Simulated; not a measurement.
Input:

Input:
```yaml
crystal:
  lattice:
    - [1.595756486, -3.0324457468, 0.0]
    - [1.595756486, 3.0324457468, 0.0]
    - [0.0, 0.0, 5.3233477641]
  atoms:
    - { symbol: Hg, position: [0.1445541482, 0.8554458517, 0.75] }
    - { symbol: Hg, position: [0.8554458517, 0.1445541482, 0.25] }
kpoints:
  mp_grid: { grid: [14, 14, 8] }
hamiltonian:
  xc: r2scan
  dispersion: d4
  pseudopotentials: { kind: paw }
scf:
  occupations: { method: gaussian, width: 0.1 }
relax:
  f_tol: 0.01
  max_steps: 60
  cell: { stress_tol: 0.008 }
output: { eigenvalues: true }
```

Output (shortened):

```
Pseudopotential: Hg, paw, valence charge 20
Functional definition: r2SCAN
Crystal: 2 atoms, lattice volume = 51.520 Å³
Basis set: ecut = 500 eV, 1313 PW (Γ), exchange–correlation on 100×100×160 points (64 copies of the dense FFT grid, shifted against one another)
Bands: 24, of which v1, the nominal top of the filled ones, is band 20 counted from 1 (19 counted from 0)
Symmetry: 8 space group operations
Space group: Cmcm (ITA 63), of the structure as read, at distance tolerance 3.7e-5 Å
k-points: 285 of 1568
SCF 1 converged in 7 iterations: F = -27655.918211 eV  dr2 = 1.34e-8
relax step   1: F+E_penalty+E_count = -27655.91821095 eV  Δ(F+E_penalty+E_count) = +0.000e0 eV  max|allowed force component| = 1.029e-2 eV/Å  Δτ_max = 0.0000 Å  P = +0.313 GPa  Ω = 51.520 Å³  (7 SCF iters, dr2 threshold 1.00e-7 eV, accepted)
Crystal: 2 atoms, lattice volume = 51.897 Å³
SCF 2 converged in 6 iterations: F = -27655.918823 eV  dr2 = 9.51e-8
relax step   2: F+E_penalty+E_count = -27655.91882349 eV  Δ(F+E_penalty+E_count) = -6.125e-4 eV  max|allowed force component| = 7.691e-3 eV/Å  Δτ_max = 0.0045 Å  P = +0.145 GPa  Ω = 51.897 Å³  energy of the carried Pulay correction = -1.350e-4 eV  (6 SCF …
Crystal: 2 atoms, lattice volume = 52.307 Å³
Basis set: ecut = 500 eV, 1325 PW (Γ), exchange–correlation on 100×100×160 points (64 copies of the dense FFT grid, shifted against one another)
SCF 3 converged in 6 iterations: F = -27655.919217 eV  dr2 = 6.32e-8
relax step   3: F+E_penalty+E_count = -27655.91921712 eV  Δ(F+E_penalty+E_count) = -3.936e-4 eV  max|allowed force component| = 3.994e-3 eV/Å  Δτ_max = 0.0113 Å  P = -0.056 GPa  Ω = 52.307 Å³  energy of the carried Pulay correction = -2.805e-4 eV  (6 SCF …
Crystal: 2 atoms, lattice volume = 52.434 Å³
Basis set: ecut = 500 eV, 1341 PW (Γ), exchange–correlation on 100×100×160 points (64 copies of the dense FFT grid, shifted against one another)
SCF 4 converged in 8 iterations: F = -27655.919609 eV  dr2 = 3.71e-8
relax step   4: F+E_penalty+E_count = -27655.91960875 eV  Δ(F+E_penalty+E_count) = -3.916e-4 eV  max|allowed force component| = 2.974e-3 eV/Å  Δτ_max = 0.0164 Å  P = -0.153 GPa  Ω = 52.434 Å³  energy of the carried Pulay correction = -3.254e-4 eV  (8 SCF …
Crystal: 2 atoms, lattice volume = 51.822 Å³
Basis set: ecut = 500 eV, 1329 PW (Γ), exchange–correlation on 100×100×160 points (64 copies of the dense FFT grid, shifted against one another)
SCF 5 converged in 6 iterations: F = -27655.920302 eV  dr2 = 3.70e-8
relax step   5: F+E_penalty+E_count = -27655.92030175 eV  Δ(F+E_penalty+E_count) = -6.930e-4 eV  max|allowed force component| = 1.045e-2 eV/Å  Δτ_max = 0.0200 Å  P = +0.003 GPa  Ω = 51.822 Å³  energy of the carried Pulay correction = -1.081e-4 eV  (6 SCF …
Crystal: 2 atoms, lattice volume = 51.754 Å³
Basis set: ecut = 500 eV, 1321 PW (Γ), exchange–correlation on 100×100×160 points (64 copies of the dense FFT grid, shifted against one another)
the search or the solves at the SCF's close seem to have found levels that the self-consistency loop had missed (the run counts 1) …
SCF 6 converged in 10 iterations: F = -27655.920394 eV  dr2 = 5.43e-11
relax step   6: F+E_penalty+E_count = -27655.92039426 eV  Δ(F+E_penalty+E_count) = -9.251e-5 eV  max|allowed force component| = 8.684e-3 eV/Å  Δτ_max = 0.0066 Å  P = +0.037 GPa  Ω = 51.754 Å³  energy of the carried Pulay correction = -8.386e-5 eV  (10 SCF …
Crystal: 2 atoms, lattice volume = 51.897 Å³
Basis set: ecut = 500 eV, 1337 PW (Γ), exchange–correlation on 100×100×160 points (64 copies of the dense FFT grid, shifted against one another)
SCF 7 converged in 10 iterations: F = -27655.920468 eV  dr2 = 8.37e-11
relax step   7: F+E_penalty+E_count = -27655.92046812 eV  Δ(F+E_penalty+E_count) = -7.386e-5 eV  max|allowed force component| = 2.637e-3 eV/Å  Δτ_max = 0.0132 Å  P = -0.025 GPa  Ω = 51.897 Å³  energy of the carried Pulay correction = -1.349e-4 eV  (10 SCF …
Crystal: 2 atoms, lattice volume = 51.847 Å³
SCF 8 converged in 6 iterations: F = -27655.920526 eV  dr2 = 3.11e-9
relax step   8: F+E_penalty+E_count = -27655.92052608 eV  Δ(F+E_penalty+E_count) = -5.796e-5 eV  max|allowed force component| = 3.343e-4 eV/Å  Δτ_max = 0.0010 Å  P = +0.007 GPa  Ω = 51.847 Å³  energy of the carried Pulay correction = -1.170e-4 eV  (6 SCF …
Crystal: 2 atoms, lattice volume = 51.888 Å³
SCF 9 converged in 6 iterations: F = -27655.920518 eV  dr2 = 3.87e-10
relax step   9: F+E_penalty+E_count = -27655.92051826 eV  Δ(F+E_penalty+E_count) = +7.823e-6 eV  max|allowed force component| = 1.156e-4 eV/Å  Δτ_max = 0.0000 Å  P = +0.001 GPa  Ω = 51.888 Å³  energy of the carried Pulay correction = -1.317e-4 eV  (6 SCF …
Crystal: 2 atoms, lattice volume = 51.900 Å³
SCF 10 converged in 8 iterations: F = -27655.920515 eV  dr2 = 4.29e-13
relax step  10: F+E_penalty+E_count = -27655.92051462 eV  Δ(F+E_penalty+E_count) = +3.641e-6 eV  max|allowed force component| = 1.306e-5 eV/Å  Δτ_max = 0.0003 Å  P =  0.000 GPa  Ω = 51.900 Å³  energy of the carried Pulay correction = -1.358e-4 eV  (8 SCF iters, accepted)
Crystal: 2 atoms, lattice volume = 51.900 Å³
Basis set: ecut = 500 eV, 1337 PW (Γ), exchange–correlation on 108×108×160 points (64 copies of the dense FFT grid, shifted against one another)
SCF 11 converged in 8 iterations: F = -27655.920751 eV  dr2 = 1.40e-13
relax step  11: F+E_penalty+E_count = -27655.92075140 eV  Δ(F+E_penalty+E_count) = -2.368e-4 eV  max|allowed force component| = 4.182e-5 eV/Å  Δτ_max = 0.0000 Å  P = +0.005 GPa  Ω = 51.900 Å³  stress off target by 1.94e-2 GPa  SCF on the basis re-selected at …
Crystal: 2 atoms, lattice volume = 51.882 Å³
SCF 12 converged in 6 iterations: F = -27655.920765 eV  dr2 = 1.48e-10
relax step  12: F+E_penalty+E_count = -27655.92076500 eV  Δ(F+E_penalty+E_count) = -1.360e-5 eV  max|allowed force component| = 3.047e-5 eV/Å  Δτ_max = 0.0006 Å  P = -0.001 GPa  Ω = 51.882 Å³  energy of the carried Pulay correction = +5.049e-6 eV  (6 SCF …
Crystal: 2 atoms, lattice volume = 51.882 Å³
SCF 13 converged in 6 iterations: F = -27655.920762 eV  dr2 = 8.78e-14
relax step  13: F+E_penalty+E_count = -27655.92076196 eV  Δ(F+E_penalty+E_count) = +3.048e-6 eV  max|allowed force component| = 2.730e-5 eV/Å  Δτ_max = 0.0000 Å  P = -0.001 GPa  Ω = 51.882 Å³  stress off target by 2.54e-3 GPa  SCF on the basis re-selected at …
SCF converged after 6 iterations
Stability not checked: this state was not tested for a lower state beside it, because too few of the mixer's solves of this state at the end of the SCF gave a …
Free energy (F): -27655.920762 eV
Harris-Foulkes:  -27655.920762 eV  (|F-HF|=3.64e-11)
Internal energy: -27655.919053 eV  (E = F + TS)
E sigma→0 (E₀):  -27655.919908 eV
Entropy (-TS):   -0.001709 eV (-0.854 meV/atom)
Fermi energy:    12.870564 eV
--- Per-component energies (eV) ---
  E_band       = -879.197987
  E_kinetic    = 1210.685938
  E_local      = -5306.043081  (includes V_loc(G=0)·N_el)
  E_nonlocal   = 148.046919
  E_hartree    = 2267.051515
  E_xc         = -416.962578
  E_vxc        = -580.588872  (∫ρ·V_xc dr)
  E_paw        = -19944.775112  (= ΣΔE_a)
  E_vpaw       = -925.831059  (= ΣTr[D̂ρ^β])
  E_aug_tail   = 0.000772  (compensation charges beyond the density's cutoff)
  E_vtau       = 40.428346  (kinetic-family band-sum trace: ∫τ·v_τ [+ j·A + Jᵃ·Aᵃ] dr)
  E_ewald      = -5613.343280
  E_disp       = -0.282290  (pairwise vdW)
  E_core_change = -0.297855  (= ΣΔE_core)
  E_smearing   = -0.001709  (= −TS)
  E_closure    = 0.000000  (closes the sum)
  Σ components = -27655.920762   (vs F -27655.920762, Δ=0.00e0)
--- Forces (eV/Å), atoms counted from 1 ---
  atom   1  Hg     0.00000000     0.00002730     0.00000000
  atom   2  Hg     0.00000000    -0.00002730     0.00000000
  max |Σ_I F_I| component: 0.0 eV/Å
--- Stress (GPa, compression-positive) ---
       -0.002542       0.000000       0.000000
        0.000000       0.001555       0.000000
        0.000000       0.000000      -0.000809
  P = ⅓ Tr σ = -0.0006 GPa (-0.006 kbar)
--- Band table (eV; the first three rows and the last of 285) ---
  k-point 0: bands = ["-104.0499", "-104.0489", "-51.8973", "-51.8783", "-51.8689", "-51.8664", "-51.8664", "-51.8647", "4.4315", "5.0887", "5.5232", "5.5325", "5.7674", "6.1239", "6.2086", "6.2375", "6.3824", "6.5944", "6.8821", "11.5670", "12.1142", …
  k-point 1: bands = ["-104.0499", "-104.0490", "-51.8962", "-51.8781", "-51.8692", "-51.8674", "-51.8663", "-51.8648", "4.5355", "5.1059", "5.5168", "5.5308", "5.8251", "6.0964", "6.1589", "6.2046", "6.4435", "6.6205", "6.8426", "10.1697", "13.7025", …
  k-point 2: bands = ["-104.0498", "-104.0491", "-51.8930", "-51.8776", "-51.8702", "-51.8700", "-51.8662", "-51.8650", "4.8239", "5.1494", "5.5291", "5.5437", "5.9640", "6.0262", "6.0899", "6.1374", "6.5440", "6.6672", "6.7318", "8.7354", "15.7099", …
  k-point 284: bands = ["-104.0493", "-104.0493", "-51.8923", "-51.8923", "-51.8713", "-51.8713", "-51.8673", "-51.8673", "5.0473", "5.0473", "5.2770", "5.2770", "6.4046", "6.4046", "6.7141", "6.7141", "6.8073", "6.8073", "10.9832", "10.9832", "12.0287", …
--- Relaxed structure (11 steps of the walk, 11 accepted, 2 SCFs on fresh bases) ---
  F+E_penalty+E_count = -27655.92076196 eV   max|allowed force component| = 2.730e-5 eV/Å   (the final SCF, on the basis selected at the relaxed cell)
  cell:  # Å, volume = 51.8821 Å³
    - [1.5797260111805014, -3.1322644905345025, 0.0]
    - [1.5797260111805014, 3.1322644905345025, 0.0]
    - [0.0, 0.0, 5.242606957253391]
  atoms:
    - { symbol: Hg, position: [0.13901508426360004, 0.8609849156364, 0.75] }
    - { symbol: Hg, position: [0.8609849156364, 0.13901508426360004, 0.24999999999999997] }
```

Cost: roughly 8 core-minutes on shared cores.

The first step of the workflow began from a Materials Project structure, measured or hypothetical; the Crystallography Open Database copy checked does not list it. It is not the usual solid phase (space group No. 166). The cell was relaxed with r²SCAN+D4 under the symmetry of its start; its stability against distortions is not shown here. The substance is a gas or liquid at ambient conditions. The pairwise dispersion correction was not fitted to metals. Spin–orbit coupling is left out wherever it is not named.

Potentials: the later of the program's two PAW sets.

The program is a plane-wave DFT code.
